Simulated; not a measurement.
Cu3N (ReO3 type, space group Pm-3m)

```
CELL_PARAMETERS angstrom
      3.78721     0.00000     0.00000
      0.00000     3.78721     0.00000
      0.00000     0.00000     3.78721
ATOMIC_POSITIONS crystal
  N  0.00000 0.00000 0.00000
  Cu 0.50000 0.00000 0.00000
  Cu 0.00000 0.00000 0.50000
  Cu 0.00000 0.50000 0.00000
```

The slice is a {100} plane (indices of the conventional cell) through the point (0.000, 0.000, 0.000) (fractional), spanned by u = [100] and v = [010] in vectors of this cell: u (3.79 Å) and v (3.79 Å, at 90° to u). It covers one period; positions are fractions (u, v).

Computed with r2SCAN (plane waves to 500 eV, PAW, scalar-relativistic). k mesh 9×9×9. These are valence fields of a PAW run, semicore shells included where kept as valence: close to a nucleus they are smooth pseudo fields. Cu3N is run without spin polarisation. Cu3N was relaxed with its symmetry unable to fall.

### Question
Around which element is the density of the lowest conduction band (whole band as if filled, smooth part) largest on this plane?

### Answer
N. Mean over a disc round each atom, of radius 0.45 times the shortest bond: N 0.118, Cu 0.018 e/Å³.

### Question
Around which element is the density of the highest valence band (whole band, smooth part) largest on this plane?

### Answer
N. Mean over a disc round each atom, of radius 0.45 times the shortest bond: N 0.092, Cu 0.026 e/Å³.

### Question
The ELF has a maximum in the middle third of the N–Cu line. Where, and how high?

### Answer
0.80, 0.7 Å from N.

### Question
Predict the map of the electron localisation function (ELF) on the slice.

### Answer
```tsv
v \ u	0.00	0.12	0.25	0.38	0.50	0.62	0.75	0.88
0.94	x	0.77	0.27	0.31	x	0.31	0.27	0.77
0.84	0.80	0.75	0.23	0.19	0.27	0.19	0.23	0.75
0.75	0.29	0.24	0.19	0.15	0.18	0.15	0.19	0.24
0.66	0.21	0.17	0.14	0.17	0.19	0.17	0.14	0.17
0.56	x	0.33	0.18	0.18	0.15	0.18	0.18	0.33
0.47	x	0.37	0.18	0.18	0.15	0.18	0.18	0.37
0.38	0.37	0.22	0.15	0.17	0.18	0.17	0.15	0.22
0.28	0.15	0.14	0.16	0.16	0.18	0.16	0.16	0.14
0.19	0.78	0.65	0.22	0.18	0.22	0.18	0.22	0.65
0.09	x	0.79	0.25	0.26	x	0.26	0.25	0.79
0.00	x	0.73	0.29	0.37	x	0.37	0.29	0.73
```

Values: electron localisation function (ELF). Points within 0.4 Å of a nucleus are blanked (x), as the pseudised field means little there.
